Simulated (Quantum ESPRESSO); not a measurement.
Field gradients of Ti from PBE PAW (JTH datasets; density from pw.x of a modified build of Quantum ESPRESSO, gradients reconstructed from it by a script). The input of pw.x:

```
&CONTROL
  calculation = 'scf'
  prefix = 'x'
  pseudo_dir = './pseudo'
  outdir = './out'
  tprnfor = .true.
/
&SYSTEM
  ibrav = 0
  nat = 3
  ntyp = 1
  ecutwfc = 40
  ecutrho = 160
  occupations = 'smearing'
  smearing = 'fd'
  degauss = 0.006
  nbnd = 27
/
&ELECTRONS
  mixing_beta = 0.4
  electron_maxstep = 150
  conv_thr = 1e-10
/
ATOMIC_SPECIES
Ti 47.867 Ti.GGA_PBE-JTH.UPF
CELL_PARAMETERS angstrom
    4.567369805801     0.000000000000     0.000000000000
   -2.283684902901     3.955458280302     0.000000000000
    0.000000000000     0.000000000000     2.826240000000
ATOMIC_POSITIONS crystal
Ti     0.000000000000     0.000000000000     0.000000000000
Ti     0.333333333333     0.666666666667     0.500000000000
Ti     0.666666666667     0.333333333333     0.500000000000
K_POINTS automatic
10 10 14 0 0 0
```
Geometry: a computed entry of the Materials Project; it was not checked against measured cells. It is Ti in P6/mmm; whether this form has been observed was not checked. Stability against distortions was not tested. The run has no spin polarisation.

Vzz is the sum of three terms, each taken along its main axis: the smooth valence density, the ions (nucleus and frozen core) with the augmentation charges of all other spheres, and the all-electron minus smooth density in the atom's own sphere. The split hangs on the datasets.  Cores are frozen. Ti had no test against all-electron runs. This crystal comes out metallic or nearly gapless here; its field gradients are sensitive to mesh and smearing.

| site | smooth valence density | ions and other spheres | own sphere | Vzz (a.u.) |
|---|---|---|---|---|
| Ti1 (atom 1) | -0.044 | 0.027 | ___ | ___ |
| Ti2 (atoms 2, 3) | 0.044 | -0.035 | ___ | ___ |

Question: Complete the blanks.

Answer: 
- Ti1 (atom 1), own sphere: -0.147
- Ti1 (atom 1), Vzz (a.u.): -0.164
- Ti2 (atoms 2, 3), own sphere: -0.167
- Ti2 (atoms 2, 3), Vzz (a.u.): -0.158
